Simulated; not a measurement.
A run. Input:

Input:
```yaml
crystal:
  lattice:
    - [0.0, 2.8057515967, 2.8057515967]
    - [2.8057515967, 0.0, 2.8057515967]
    - [2.8057515967, 2.8057515967, 0.0]
  atoms:
    - { symbol: Ag, position: [0.0, 0.0, 0.0] }
    - { symbol: Cl, position: [0.5, 0.5, 0.5] }
kpoints:
  mp_grid: { grid: [9, 9, 9] }
  band_path:
    path:
      - [[0.0, 0.0, 0.0], [0.5, 0.0, 0.5], [0.625, 0.25, 0.625]]  # Γ-X-U
      - [[0.375, 0.375, 0.75], [0.0, 0.0, 0.0], [0.5, 0.5, 0.5], [0.5, 0.25, 0.75], [0.5, 0.0, 0.5]]  # K-Γ-L-W-X
      - [VBM, CBM]
    npoints: 18
basis: { xc_grid: 2 }
hamiltonian:
  xc: pbe
  pseudopotentials: { kind: paw }
scf:
  n_extra_bands: 8
  convergence: { dr2_threshold: 0.0000000001 }
  occupations: { method: fixed }
checkpoint: { write: static.run }
output:
  forces: true
  stress: true
  eigenvalues: true
  cutoff_correction: 700 eV
  dos:
    e_range: [-15.0, 12.0]
    de: 0.05
    nscf_kmesh: { grid: [13, 13, 13] }
    projected: { site_lists: { cell: [Ag, Cl] } }
```

Output (shortened):

```
Pseudopotential: Ag, paw, valence charge 19
Pseudopotential: Cl, paw, valence charge 7
Functional definition: PBE
Crystal: 2 atoms, lattice volume = 44.175 Å³
Basis set: ecut = 420 eV, 869 PW (Γ), exchange–correlation on 54×54×54 points (8 copies of the dense FFT grid, shifted against one another)
Bands: 21, of which v1, the nominal top of the filled ones, is band 13 counted from 1 (12 counted from 0)
Symmetry: 48 space group operations
Space group: Fm-3m (ITA 225), of the structure as read, at distance tolerance 3.5e-5 Å
k-points: 35 of 729
SCF iter   1: F=—  HF=-8670.897847 eV  |F-HF|=—  |Δ(HF+E_count)|=         —  Δρ=4.12e-4  dr2=3.37e-5  ethr=1.77e-3  ⟨swp⟩=5.0  Hψ=2924  notcnv=0  defer=203
preconditioner: auto → none
SCF iter   2: F=—  HF=-8670.898556 eV  |F-HF|=—  |Δ(HF+E_count)|=   7.09e-4  Δρ=1.97e-4  dr2=9.61e-6  ethr=1.30e-7  ⟨swp⟩=3.0  Hψ=1789  notcnv=0  defer=208
SCF iter   3: F=—  HF=-8670.898576 eV  |F-HF|=—  |Δ(HF+E_count)|=   2.05e-5  Δρ=8.18e-5  dr2=1.07e-6  ethr=3.69e-8  ⟨swp⟩=2.0  Hψ=935  notcnv=0  defer=184
SCF iter   4: F=—  HF=-8670.898587 eV  |F-HF|=—  |Δ(HF+E_count)|=   1.08e-5  Δρ=2.60e-5  dr2=1.47e-7  ethr=4.12e-9  ⟨swp⟩=2.0  Hψ=934  notcnv=0  defer=115
SCF iter   5: F=—  HF=-8670.898587 eV  |F-HF|=—  |Δ(HF+E_count)|=   5.54e-7  Δρ=1.00e-5  dr2=3.87e-8  ethr=5.65e-10  ⟨swp⟩=2.0  Hψ=1041  notcnv=0  defer=117
SCF iter   6: F=—  HF=-8670.898587 eV  |F-HF|=—  |Δ(HF+E_count)|=   9.74e-9  Δρ=1.72e-6  dr2=7.90e-10  ethr=1.49e-10  ⟨swp⟩=2.5  Hψ=921  notcnv=0  defer=118
SCF iter   7: F=-8670.898587 eV  HF=-8670.898587 eV  |F-HF|=1.64e-11  |Δ(HF+E_count)|=   1.36e-9  Δρ=1.59e-7  dr2=6.49e-12  ethr=1.00e-12  ⟨swp⟩=9.9  Hψ=3908  notcnv=0
SCF 1 converged in 7 iterations: F = -8670.898587 eV  dr2 = 6.49e-12
NSCF: frozen V_eff on 16 k-points
NSCF: frozen V_eff on 16 k-points
NSCF: frozen V_eff on 16 k-points
NSCF: frozen V_eff on 8 k-points
NSCF: frozen V_eff on 5 k-points
NSCF: frozen V_eff on 5 k-points
NSCF: frozen V_eff on 5 k-points
NSCF: frozen V_eff on 5 k-points
NSCF: frozen V_eff on 2 k-points
NSCF: frozen V_eff on 129 k-points
NSCF: frozen V_eff on 84 k-points
SCF converged after 7 iterations
Free energy (F): -8670.898587 eV
Harris-Foulkes:  -8670.898587 eV  (|F-HF|=1.64e-11)
Internal energy: -8670.898587 eV  (E = F + TS)
E sigma→0 (E₀):  -8670.898587 eV
Estimated correction to a cutoff of 700 eV: -0.002733 eV
Fermi energy:    7.477130 eV
--- Per-component energies (eV) ---
  E_band       = -370.147042
  E_kinetic    = 688.785211
  E_local      = -3263.982992  (includes V_loc(G=0)·N_el)
  E_nonlocal   = 112.667072
  E_hartree    = 1430.054371
  E_xc         = -289.758622
  E_vxc        = -353.852961  (∫ρ·V_xc dr)
  E_paw        = -4564.885049  (= ΣΔE_a)
  E_vpaw       = -413.872628  (= ΣTr[D̂ρ^β])
  E_aug_tail   = 0.000405  (compensation charges beyond the density's cutoff)
  E_ewald      = -2783.778986
  E_smearing   =  0.000000  (= −TS)
  E_closure    = 0.000000  (closes the sum)
  Σ components = -8670.898587   (vs F -8670.898587, Δ=0.00e0)
  [band-id]    e_kinetic+e_local+e_nonlocal+2·e_hartree+e_vxc+e_vpaw+e_augmentation_tail = -370.147149   (vs E_band -370.147042, Δ=-1.07e-4)
--- Forces (eV/Å), atoms counted from 1 ---
  atom   1  Ag     0.00000000     0.00000000     0.00000000
  atom   2  Cl     0.00000000     0.00000000     0.00000000
  max |Σ_I F_I| component: 0.0 eV/Å
--- Stress (GPa, compression-positive) ---
        0.000954       0.000000       0.000000
        0.000000       0.000954       0.000000
        0.000000       0.000000       0.000954
  P = ⅓ Tr σ = 0.0010 GPa (0.010 kbar)
--- Band table (eV; the first three rows and the last of 35) ---
  k-point 0: bands = ["-82.0733", "-45.6094", "-45.6094", "-45.6094", "-7.3963", "5.2137", "5.2137", "5.2137", "5.2526", "5.2526", "5.3448", "5.3448", "5.3448", "8.4424", "18.2392", "18.2392", "18.2392", "19.9554", "20.6474", "20.6474", "20.6474"]
  k-point 1: bands = ["-82.0733", "-45.6097", "-45.6094", "-45.6094", "-7.3528", "4.6585", "4.6748", "4.6748", "5.2542", "5.2542", "5.4712", "5.9711", "5.9711", "9.0064", "17.1466", "18.0141", "18.0141", "19.4194", "19.4194", "20.2023", "21.4328"]
  k-point 2: bands = ["-82.0732", "-45.6103", "-45.6095", "-45.6095", "-7.2391", "3.7837", "4.1639", "4.1639", "5.3499", "5.3499", "5.5895", "6.6220", "6.6220", "10.1340", "15.6450", "16.9472", "16.9472", "19.4475", "19.4475", "20.0069", "23.4502"]
  k-point 34: bands = ["-82.0732", "-45.6111", "-45.6108", "-45.6103", "-6.9560", "3.4538", "3.7209", "3.8598", "5.5548", "5.5611", "5.7126", "5.8078", "6.5061", "11.6606", "14.8749", "15.3246", "16.0690", "20.3169", "20.9375", "22.4388", "23.5535"]
```

Cost: around 11 core-seconds (rough) on shared cores.

The cell was relaxed with PBE under the symmetry of its start. No spin polarisation was allowed. Scalar-relativistic: spin–orbit coupling is off unless named, which matters more the heavier the elements.

Potentials: the later of the program's two PAW sets.

The program is a plane-wave DFT code.
